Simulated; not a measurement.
Sheets of one type (P4/mbm), PBE (plane waves, PAW); HSE06 gaps on those cells.

| layer | a (Å) |
|---|---|
| Mg | 5.844 |
| Yb | ? |
| W | 4.947 |
| V | 4.601 |
| Ti | 5.087 |
| Zr | 5.574 |
| La | 6.449 |

Q: Some entries are withheld; supply them.

A: 
- Yb, a (Å): 7.225

The 4f shell is in the valence, and the state reached may lie above the lowest one. Began spin-polarised and lost the moments: Yb, P4/mbm layer; V, P4/mbm layer. All cells were relaxed under the symmetry of their starts (and spin orders); stability against distortions was not tested throughout. Rows with no word on spin ran without spin polarisation. No Hubbard U is applied. Spin–orbit coupling is left out wherever it is not named. Constructed layers (a layer type filled with these elements): Mg, P4/mbm layer; Yb, P4/mbm layer; W, P4/mbm layer; V, P4/mbm layer; Ti, P4/mbm layer; Zr, P4/mbm layer; La, P4/mbm layer.

Potentials: the later of the program's two PAW sets.
